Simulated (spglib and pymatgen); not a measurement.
NbO$_{2}$: one structure

A powder of NbO$_{2}$ is tetragonal.

Simulated powder pattern, Cu Kα, λ = 1.54184 Å (kinematic, ideal powder, no thermal factors, no anomalous dispersion; the 18 strongest lines at most, above 1 %, up to 2θ = 90°):

```
2θ (°)  I/Imax (%)
------  ----------
25.15          5.0
25.78          100
34.92           65
36.77           17
39.63          6.7
48.97          3.7
49.86          3.7
51.62           53
52.99           18
56.97          3.6
59.84           14
61.39          4.6
65.04           15
67.71          7.6
77.12          8.7
78.23          4.2
85.37          5.6
88.63          9.0
```

Assign Miller indices and find the cell.

Centring I, a = b = 9.7758 Å, c = 6.0404 Å, α = β = γ = 90.00°. Lines: 25.15° (211)+(121), 25.78° (220), 34.92° (202), 36.77° (400), 39.63° (222), 48.97° (431)+(501), 49.86° (123)+(213), 51.62° (242)+(422), 52.99° (440), 56.97° (233)+(323), 59.84° (260)+(620), 61.39° (004), 65.04° (602), 67.71° (224), 77.12° (462)+(642), 78.23° (800), 85.37° (444), 88.63° (822)+(282). The structure behind the pattern has space group I4₁/a, origin choice 1 (No. 88); the lines alone need not fix it.

Coordinates from mp-557057 of the Materials Project (computed, not measured). By spglib and pymatgen, symprec 0.01 Å.
